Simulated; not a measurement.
Is this InGa2O stable against decomposition?

The calculation used DFT PBE, scalar-relativistic, plane waves, PAW. All cells share a 420 eV cutoff and Γ-centred k meshes spaced at most about 0.3 Å⁻¹ (about 0.25 or finer for metals, 2π included). No spin polarisation.

Energies over the elements count from the elements' standard structures at the same level (O₂ as a molecule), with no fitted energy shifts.

All energies are static (0 K, no zero-point motion). In InGa2O P4/mmm an odd number of electrons in the primitive cell allows no gap without spin; a larger cell or a magnetic state could open one.

The competitors are the elements and 11 reference phases of this chemical system (from databases or known types, among them Ga2O, Ga2O3, GaO, In2O, In2O3, In3Ga, InGa, InGa3), relaxed at the same level; other known phases may be missing.

The candidate was reached from: FeNiPt2 type (P4/mmm).

```cif
data_structure
_symmetry_space_group_name_H-M 'P 1'
_symmetry_Int_Tables_number 1
_cell_length_a 3.5707
_cell_length_b 3.5707
_cell_length_c 5.5618
_cell_angle_alpha 90.000
_cell_angle_beta 90.000
_cell_angle_gamma 90.000
_cell_volume 70.91
loop_
_atom_site_label
_atom_site_type_symbol
_atom_site_fract_x
_atom_site_fract_y
_atom_site_fract_z
_atom_site_occupancy
In1 In 0.50000 0.50000 0.00000 1
Ga1 Ga 0.50000 0.00000 0.50000 1
Ga2 Ga 0.00000 0.50000 0.50000 1
O1 O 0.00000 0.00000 0.00000 1
```

Problem. Is it stable, and against what?

Solution. Not stable. Its formation energy is -0.115 eV/atom. The lowest competing mixture at this composition is this:

```csv
phase,space group,source,share of atoms,ΔE_f (eV/atom)
In,-,element,0.2500,-0.0017
Ga,-,element,0.3333,-0.0013
Ga2O3,C2/m (No. 12),Materials Project,0.4167,-1.823
```

The lowest database cells of In (-0.0017) and Ga (-0.0013) lie slightly below the reference, hence the non-zero entries.

The mixture lies at -0.761 eV/atom, and the candidate lies 0.65 eV/atom above it. The candidate matches no cell in the subsets of the Crystallography Open Database and the Materials Project at hand. A phase this far over the hull is unlikely to be made.
